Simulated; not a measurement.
## Br started on a C site in h-BN monolayer SiC, 50 atoms

Level of theory: DFT, PBEsol, PAW, plane waves.

Command:

```sh
dft run in.yaml --threads 2 --pin off --max-ram 20900MiB --runs-dir r --events-out ev --progress --plain --backend cuda --devices 0, --max-vram 18GiB
```

The input less its lattice and atoms (starting moments on atoms near the defect: 1 μB in all):

```yaml
kpoints:
  mp_grid: { grid: [1, 1, 1] }
hamiltonian:
  xc: pbesol
magnetization:
  spin_polarized: true
scf:
  occupations: { method: fermi_dirac, width: 0.01 }
relax:
  f_tol: 0.03
  max_steps: 80
  escape_saddle: false
  adjacent_minimum: "off"
output:
  forces: true
  eigenvalues: true
  populations: true
```

Start:

```xyz
50
Lattice="15.4268 0.0000 0.0000 -7.7134 13.3600 0.0000 0.0000 0.0000 15.0000" Properties=species:S:1:pos:R:3 pbc="T T T"
Si    0.0117    1.7678    7.5119
Si   -1.5330    4.4703    7.5042
Si   -3.0769    7.1196    7.4513
Si   -4.6164    9.7859    7.4964
Si   -6.1665   12.4607    7.5144
Si    3.1274    1.7713    7.4760
Si    1.5315    4.4383    7.4898
Si    0.0056    7.1317    7.5132
Si   -1.5412    9.7890    7.5114
Si   -3.0901   12.4509    7.4942
Si    6.1806    1.8104    7.4884
Si    4.5711    4.4476    7.5224
Si    3.1128    7.1160    7.5085
Si    1.5399    9.8065    7.4929
Si    0.0098   12.4582    7.4994
Si    9.2583    1.7983    7.4997
Si    7.7126    4.4686    7.4799
Si    6.1631    7.1194    7.5268
Si    4.6279    9.8022    7.4925
Si    3.0947   12.4631    7.4746
Si   12.3504    1.7417    7.4854
Si   10.7859    4.4409    7.5076
Si    9.2298    7.0935    7.4977
Si    7.6907    9.7711    7.5054
Si    6.1562   12.5167    7.4754
C     1.5158    0.8735    7.5067
C    -0.0068    3.5539    7.5157
C    -1.5371    6.2525    7.4803
C    -3.1082    8.8898    7.4932
C    -4.6334   11.5698    7.5398
C     4.6332    0.9146    7.5021
C     3.0697    3.5227    7.5078
C     1.5768    6.2509    7.5049
C    -0.0092    8.9133    7.5066
C    -1.5404   11.5875    7.5261
C     7.7304    0.9017    7.5014
C     6.1642    3.5813    7.4901
C     3.0656    8.8810    7.4910
C     1.5191   11.5669    7.5300
C    10.8186    0.8543    7.4998
C     9.2225    3.5756    7.4852
C     7.7394    6.2525    7.4769
C     6.1612    8.9354    7.5095
C     4.6480   11.5706    7.5215
C    13.9178    0.8756    7.4868
C    12.3918    3.5500    7.4760
C    10.7730    6.2186    7.5131
C     9.2689    8.9155    7.5032
C     7.6933   11.5478    7.4693
Br    4.6283    6.2491    7.4823
```

Steps:

```tsv
step	energy less the first (eV)	largest force component (eV/Å)
start	0.000	19.136
1	-7.624	6.596
2	-10.631	2.611
3	-12.457	2.469
4	-13.677	1.812
5	-14.385	1.153
6	-14.952	0.812
7	-15.548	0.917
8	-16.139	1.042
9	-16.645	0.881
10	-16.960	0.642
11	-17.171	0.639
12	-17.287	0.354
13	-17.357	0.151
14	-17.378	0.328
15	-17.397	0.219
16	-17.409	0.158
17	-17.414	0.111
18	-17.416	0.065
19	-17.418	0.102
20	-17.422	0.112
21	-17.422	0.130
22	-17.426	0.033
23	-17.426	0.035
24	-17.426	0.004
```

A structure on the way, about -17.29 eV from the start:

```
Si C Br
1.0
    15.42684    0.00000    0.00000
    -7.71342   13.36003    0.00000
     0.00000    0.00000   15.00000
Si C Br
25 24 1
Direct
  0.06858 0.13447 0.50091
  0.06857 0.33386 0.50173
  0.06553 0.53254 0.50309
  0.06382 0.73159 0.50359
  0.06549 0.93246 0.50147
  0.26855 0.13427 0.50465
  0.27045 0.33485 0.51057
  0.26946 0.53361 0.50618
  0.26504 0.73239 0.50214
  0.26486 0.93169 0.50125
  0.46538 0.13032 0.49993
  0.47345 0.33473 0.51876
  0.47584 0.53849 0.51813
  0.46581 0.73459 0.50068
  0.46570 0.93255 0.49765
  0.66678 0.13305 0.49623
  0.66604 0.33159 0.50293
  0.64944 0.52578 0.50517
  0.66674 0.73510 0.50164
  0.66694 0.93395 0.49622
  0.86777 0.13392 0.49759
  0.86715 0.33322 0.49929
  0.86109 0.53155 0.50512
  0.86184 0.73000 0.50375
  0.86743 0.93413 0.49821
  0.13430 0.06683 0.50193
  0.13671 0.26825 0.50238
  0.13486 0.46723 0.50363
  0.13156 0.66580 0.50356
  0.13142 0.86510 0.50253
  0.33232 0.06495 0.50167
  0.33783 0.26860 0.51213
  0.33947 0.46870 0.51323
  0.33274 0.66674 0.50323
  0.33223 0.86572 0.50006
  0.53339 0.06548 0.49645
  0.53312 0.26256 0.50387
  0.53382 0.67028 0.50364
  0.53353 0.86748 0.49705
  0.73427 0.06722 0.49608
  0.73397 0.26641 0.49693
  0.72596 0.46497 0.50649
  0.72719 0.66234 0.50403
  0.73430 0.86805 0.49619
  0.93504 0.06768 0.49845
  0.93499 0.26740 0.49907
  0.93105 0.46648 0.50240
  0.93013 0.66492 0.50528
  0.93129 0.86470 0.50074
  0.54109 0.46968 0.36797
```

End:

```
Si C Br
1.0
    15.42684    0.00000    0.00000
    -7.71342   13.36003    0.00000
     0.00000    0.00000   15.00000
Si C Br
25 24 1
Direct
  0.06753 0.13422 0.50332
  0.06738 0.33385 0.50479
  0.06488 0.53183 0.50468
  0.06318 0.73053 0.50222
  0.06433 0.93121 0.50197
  0.26465 0.12985 0.50328
  0.26911 0.33357 0.50477
  0.27076 0.53228 0.50529
  0.26491 0.73087 0.50492
  0.26386 0.92979 0.50366
  0.46386 0.12972 0.50542
  0.46534 0.33045 0.50688
  0.47997 0.53565 0.50671
  0.46649 0.73341 0.50624
  0.46513 0.93180 0.50535
  0.66557 0.13406 0.50591
  0.66397 0.33347 0.50389
  0.65355 0.53285 0.47813
  0.66807 0.73689 0.49920
  0.66651 0.93502 0.50490
  0.86682 0.13467 0.50448
  0.86542 0.33370 0.50500
  0.85898 0.53164 0.50265
  0.86313 0.73174 0.49702
  0.86724 0.93505 0.50157
  0.13146 0.06481 0.50274
  0.13544 0.26814 0.50433
  0.13547 0.46719 0.50510
  0.13143 0.66506 0.50406
  0.13056 0.86403 0.50230
  0.33081 0.06305 0.50399
  0.33182 0.26320 0.50385
  0.34260 0.46772 0.50562
  0.33332 0.66547 0.50589
  0.33166 0.86423 0.50476
  0.53213 0.06498 0.50584
  0.53076 0.26264 0.50680
  0.53489 0.66867 0.50695
  0.53310 0.86670 0.50551
  0.73326 0.06835 0.50548
  0.73188 0.26764 0.50550
  0.72344 0.46672 0.50000
  0.73024 0.66696 0.48894
  0.73418 0.86967 0.50244
  0.93417 0.06850 0.50318
  0.93370 0.26814 0.50490
  0.92991 0.46695 0.50480
  0.92971 0.66499 0.50017
  0.93106 0.86561 0.50068
  0.57669 0.48071 0.33979
```

The calculation finished and met its thresholds.

Time: 4.1 min of wall time on one NVIDIA H100 with 2 processor threads, on a host shared with other runs; peak host memory 1.9 GiB.

(1) How much energy did the relaxation gain, and which atom moved most?

Results:

(1) 17.43 eV in 24 steps, from a start with small random displacements; atom 50 (Br) moved 2.46 Å, the median atom 0.09 Å (drift of the whole cell removed).
